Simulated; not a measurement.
Here is the system:

HgSe:
```xyz
2
Lattice="0.0000 3.0916 3.0916 3.0916 0.0000 3.0916 3.0916 3.0916 0.0000" Properties=species:S:1:pos:R:3 pbc="T T T"
Se     4.6374     4.6374     4.6374
Hg     0.0000     0.0000     0.0000
```

This is the r²SCAN-relaxed structure.

Problem. All from r²SCAN in a plane-wave PAW code, unless another level is named. Predict the electronic character.

Solution. no gap, with almost no states at the Fermi level (zero-gap or semimetallic).

Problem. Give the formation energy from the elements (no fitted shifts).

Solution. -0.25 eV/atom.

Problem. Give the gap with spin–orbit coupling.

Solution. none (metallic).

Space group F-43m (zinc blende). The r²SCAN relaxation kept the symmetry of its start; of distortions, only those at the zone centre were tested. The references are the lowest solids computed at this level, not always the standard phases. Spin–orbit coupling is left out wherever it is not named.

Potentials: the later of the program's two PAW sets.
